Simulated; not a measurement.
According to plane-wave PAW LDA, Ge in the hexagonal phase (P6_3/mmc; Ge on 4f) relaxes to a = 3.959 Å, c = 6.532 Å. Ge has 4 nearest neighbours from 2.43 Å (tetrahedral).

Electronic character: no gap, with almost no states at the Fermi level (zero-gap or semimetallic).

An equation-of-state fit gives a bulk modulus of 721 kbar. The relaxed-ion elastic constants in GPa are C11 = 145, C12 = 41.8, C13 = 27.4, C33 = 168, C44 = 40.4. The elastic constants imply a Debye temperature near 354 K. The highest mode at Γ lies at 291 cm^-1.

The workflow started from a Materials Project entry (that database holds measured and hypothetical structures alike); the Crystallography Open Database copy checked does not list it. It is not the phase usual at ambient conditions (space group No. 227). The cell was relaxed with LDA under the symmetry of its start; its stability against distortions is not shown here. As this level gives no gap, shear constants depend on the k-mesh and smearing (Fermi–Dirac, 0.1 eV here). As this level gives no gap, phonon frequencies hold no LO–TO term and depend on the k-mesh and smearing (Fermi–Dirac, 0.1 eV here). Scalar-relativistic: spin–orbit coupling is off unless named, which matters more the heavier the elements.

Potentials: the earlier of the program's two PAW sets. The files were generated under PBE; for other functionals the program regenerates the frozen cores, and for LDA and PBEsol the local potential too.
